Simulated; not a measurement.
Ta₃N₅:
Space group Cmcm (No. 63); a = 3.902 Å, b = 10.301 Å, c = 10.337 Å, α = β = γ = 90.00°

| atom | site | symmetry | x | y | z |
|---|---|---|---|---|---|
| Ta | 4c | m2m | 0.0000 | 0.1977 | 0.2500 |
| Ta | 8f | m.. | 0.0000 | 0.1335 | 0.5595 |
| N | 8f | m.. | 0.0000 | 0.0469 | 0.1192 |
| N | 8f | m.. | 0.0000 | 0.3086 | 0.0739 |
| N | 4c | m2m | 0.0000 | 0.2368 | 0.7500 |
(The calculation used a cell of 16 atoms; values per cell refer to that cell.)

Relaxed with PBE.

### Question
Which orbitals make up the states near the band edges in PBE in a plane-wave PAW code?

### Answer
Top 1 eV of the valence band: N 2p 87 %, Ta 5d 9 %. Bottom 1 eV of the conduction band: Ta 5d 82 %, N 2p 13 %. Projections are on Löwdin-orthogonalised atomic valence shells; empty p or d shells of many metals are not among them.

### Question
Tabulate the density of states.

### Answer
States/eV per cell of 16 atoms, in 0.25 eV bins, energy from the valence-band maximum.

```csv
E (eV),total,N 2p,Ta 5d,Ta 6s
-7.86,0.00,0.00,0.00,0.00
-7.61,0.00,0.00,0.00,0.00
-7.36,0.00,0.00,0.00,0.00
-7.11,0.00,0.00,0.00,0.00
-6.86,0.00,0.00,0.00,0.00
-6.61,0.00,0.00,0.00,0.00
-6.36,0.00,0.00,0.00,0.00
-6.11,3.29,1.90,0.95,0.31
-5.86,5.78,3.28,1.80,0.46
-5.61,8.50,4.88,2.64,0.65
-5.36,9.11,5.31,2.85,0.58
-5.11,8.96,5.16,3.15,0.31
-4.86,11.01,6.40,4.12,0.16
-4.61,20.15,11.82,7.58,0.21
-4.36,12.62,7.46,4.67,0.14
-4.11,14.70,9.00,5.10,0.16
-3.86,13.09,8.25,4.27,0.15
-3.61,8.46,5.28,2.77,0.13
-3.36,8.92,5.68,2.75,0.19
-3.11,6.77,4.39,1.97,0.18
-2.86,8.09,5.44,2.13,0.19
-2.61,8.87,6.18,2.20,0.14
-2.36,8.88,6.40,1.97,0.14
-2.11,10.23,7.58,2.10,0.13
-1.86,11.18,8.37,2.19,0.15
-1.61,12.42,9.62,2.10,0.19
-1.36,10.40,8.41,1.47,0.12
-1.11,10.31,8.69,1.12,0.12
-0.86,13.35,11.47,1.32,0.13
-0.61,10.80,9.54,0.82,0.07
-0.36,3.51,3.14,0.23,0.02
-0.11,0.59,0.53,0.03,0.00
0.14,0.00,0.00,0.00,0.00
0.39,0.00,0.00,0.00,0.00
0.64,0.00,0.00,0.00,0.00
0.89,0.00,0.00,0.00,0.00
1.14,0.00,0.00,0.00,0.00
1.39,0.32,0.02,0.30,0.00
1.64,1.46,0.15,1.29,0.00
1.89,4.61,0.54,3.85,0.09
2.14,6.06,0.88,4.80,0.16
2.39,7.31,1.27,5.51,0.23
2.64,10.12,1.70,7.74,0.24
2.89,13.80,2.19,10.78,0.23
3.14,12.62,1.87,9.99,0.18
3.39,11.97,1.81,9.44,0.18
3.64,14.64,2.47,11.15,0.31
3.89,13.65,2.59,10.06,0.31
4.14,10.01,2.22,7.02,0.20
4.39,3.99,1.05,2.62,0.05
4.64,4.93,1.45,3.00,0.10
4.89,8.78,2.64,5.27,0.18
5.14,9.12,2.79,5.45,0.17
5.39,5.57,1.72,3.20,0.16
5.64,2.43,0.60,1.13,0.25
5.89,2.77,0.57,1.06,0.38
6.14,5.77,1.33,2.39,0.48
```

The first step of the workflow began from a Materials Project structure, measured or hypothetical; the Crystallography Open Database files this formula in space group No. 63, but the cells were not matched. Its standing as an ambient phase is unchecked. Symmetry was held in the PBE relaxation; whether a distortion lowers the energy is not shown. The run is not spin-polarised. Scalar-relativistic: spin–orbit coupling is off unless named, which matters more the heavier the elements.

Potentials: the earlier of the program's two PAW sets.
